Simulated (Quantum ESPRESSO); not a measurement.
## Quadrupole interaction in CaClF

```
CaClF
1.0
    3.89400     0.00000     0.00000
    0.00000     3.89400     0.00000
    0.00000     0.00000     6.81800
Ca Cl F
2 2 2
Direct
  0.50000   0.00000   0.19593
  0.00000   0.50000   0.80407
  0.50000   0.00000   0.64315
  0.00000   0.50000   0.35685
  0.00000   0.00000   0.00000
  0.50000   0.50000   0.00000
```
The cell was made here from an entry of the Crystallography Open Database (unchecked): atoms relaxed with PBE in the measured cell (PBE without dispersion, pw.x of a modified build of Quantum ESPRESSO, symmetry kept).  Stability against distortions was not tested.

Computed: field gradients by PBE PAW (JTH datasets; density from pw.x of Quantum ESPRESSO, gradients reconstructed from it by a script), 25 Ha, k-mesh 6×6×4 through Γ.

```csv
site,site symmetry,Vzz (10²¹ V/m²),η_Q,∣C_Q∣ (MHz)
"Ca (atoms 1, 2)",4mm,0.54,0.00,0.53 (⁴³Ca)
"Cl (atoms 3, 4)",4mm,-1.89,0.00,3.73 (³⁵Cl)
"F (atoms 5, 6)",-4m2,0.67,0.00,–
```

Quadrupole moments taken as inputs (sizes, barn, from the tables of PySCF and pymatgen): ⁴³Ca 0.0408, ³⁵Cl 0.0817.

Principal values are ordered |Vxx| ≤ |Vyy| ≤ |Vzz|, η = (Vxx − Vyy)/Vzz, and C_Q = eQVzz/h is given by its size. Cores are frozen. Against all-electron runs on small test molecules, this scheme's |Vzz| missed by −3 to −9 % on Cl, −6 to +4 % (−29 % in KF) on F. Ca had no test against all-electron runs. Static lattice: thermal averaging is not included.
